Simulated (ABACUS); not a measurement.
Band structure of TiSi2 (Fddd, 6 atoms in the cell; from Materials Project mp-2582).

```
CELL_PARAMETERS angstrom
      0.00000     4.11752     4.26290
      2.38951     0.00000     4.26290
      2.38951     4.11752     0.00000
ATOMIC_POSITIONS crystal
  Ti 0.50000 0.50000 0.50000
  Ti 0.75000 0.75000 0.75000
  Si 0.83743 0.16257 0.83743
  Si 0.16257 0.83743 0.16257
  Si 0.41257 0.08743 0.41257
  Si 0.08743 0.41257 0.08743
```

Level of theory: PBE, PseudoDojo 0.5 standard norm-conserving PBE (tails mended) pseudopotentials (plane waves; ABACUS).

Settings: KPT = MP 4 4 4 0 0 0; basis_type = pw; dft_functional = PBE; ecutwfc = 84 Ry; smearing_method = fd; smearing_sigma = 0.00734986 Ry; potentials = PseudoDojo 0.5 standard norm-conserving PBE (tails mended); symmetry = 1; symmetry_prec = 1e-05; nbands = 32; ks_solver = dav_subspace; scf_nmax = 100; scf_thr = 1.0e-09 Ry; mixing_type = pulay.

The structure comes from a collection of computed structures, made at another level of theory; the collection holds predicted forms beside known ones. No clean gap shows at this smearing width and mesh (spacing up to 0.42 Å⁻¹); the mesh is coarse for partly filled bands, so the values carry mesh errors.

Points are given in units of this cell's reciprocal vectors. Levels in eV from the Fermi level, bands 17 to 24:
```csv
point,17,18,19,20,21,22,23,24
Γ (0 0 0),-2.28,-2.08,-1.78,-1.36,-0.93,2.08,3.14,3.34
Y (0.5 0 0.5),-2.35,-2.35,-0.87,-0.87,1.28,1.28,3.30,3.30
T (1 0.5 0.5),-1.12,-1.12,-0.66,-0.66,0.85,0.85,2.29,2.29
Z (0.5 0.5 0),-1.57,-1.57,-0.97,-0.97,0.75,0.75,3.23,3.23
X (0 0.413 0.413),-1.35,-0.40,0.06,0.13,0.74,0.94,1.78,2.54
A1 (0.5 0.244 0.744),-1.69,-1.69,-1.40,-1.40,1.42,1.42,2.15,2.15
A (0.5 0.756 0.256),-1.69,-1.69,-1.40,-1.40,1.42,1.42,2.15,2.15
```

4 bands cross the Fermi level along this path, so the cell has no gap at this level.

The Fermi level comes from the SCF mesh, which can miss band crossings, so its place against them is uncertain.

“Tails mended”: in these copies of the files the far tail of each local potential was reset to the Coulomb form.
